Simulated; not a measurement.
A plane-wave DFT run (scalar-relativistic PAW potentials unless the input names others): input and command.

```yaml
crystal:
  lattice:
    - [4.2267559944, -1.4299e-06, -0.00347679]
    - [-1.4299e-06, 4.2267559944, -0.00347679]
    - [2.1108181576, 2.1108181576, 3.0502588246]
  atoms:
    - { symbol: "Y", position: [0.0, 0.0, 0.0] }
    - { symbol: Te, position: [0.5, 0.5, 0.0] }
basis:
  ecutwfc: 420
kpoints:
  mp_grid: { grid: [8, 8, 11] }
hamiltonian:
  xc: pbe
  dispersion: d3bj
  hubbard: { sites: [{ species: Te, l: f, u_eff: 30.0 }] }
scf:
  occupations: { method: gaussian, width: 0.1 }
  max_iter: 75
output:
  forces: true
  eigenvalues: true
  stress: true
```

```bash
dft run input.yaml --threads 1 --pin off --max-ram 3072MiB --backend cpu --events-out ev --progress --plain --runs-dir out
```

Will this input run?

The program refuses it, because of a U on a shell that isn't there (hamiltonian.hubbard: not typed → {"sites": [{"species": "Te", "l": "f", "u_eff": 30.0}]}). Without that key it is accepted.

Abridged log:
```
Error: inconsistent input (hamiltonian.hubbard.sites[].l, hamiltonian.hubbard.sites[].shell): the file of Te doesn't list 4f, and it can't be added: PBE doesn't bind the shell 4f of the free atom, whose level lies at +1.11 eV. Type an atom or ion with it (hamiltonian.pseudopotentials.projection_atoms), take another file or name another shell
```